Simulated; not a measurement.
The relaxed structure here is a generated cell of Si2Mo: the first start was made by placing the elements on the sites of a structure type, and the end was not matched to a known phase here, so it may be hypothetical. Known forms of Si2Mo include space group No. 139.

A relaxed structure of Si₂Mo. Space group Pn-3m (No. 224), AFLOW prototype A2B_cP6_224_b_a (C3, as in Cu2O). These are PBE (plane waves to 420 eV, PAW, scalar-relativistic) values and carry that method's errors.

```xyz
6
Lattice="5.4010 0.0000 0.0000 0.0000 5.4010 0.0000 0.0000 0.0000 5.4010" Properties=species:S:1:pos:R:3 pbc="T T T"
Si     4.0508     4.0508     4.0508
Si     4.0508     1.3503     1.3503
Si     1.3503     4.0508     1.3503
Si     1.3503     1.3503     4.0508
Mo     0.0000     0.0000     0.0000
Mo     2.7005     2.7005     2.7005
```

| Item | Value |
|---|---|
| Volume per atom | 26.26 Å³ |
| Band gap | zero (metallic) |
| Density of states at the Fermi level | about 0.70 states/eV/atom (0.05 eV Fermi–Dirac broadening, 9×9×9 k-mesh) |
| Shortest distances | Mo–Si 2.34 Å |
| k-mesh | 9×9×9 |

The calculation was run without spin polarisation, so it does not show whether this structure would be magnetic.

The run could not lower the symmetry of its start; a shaken copy of this end point relaxes with PBE to P1 (No. 1), 1.39 eV/atom lower.
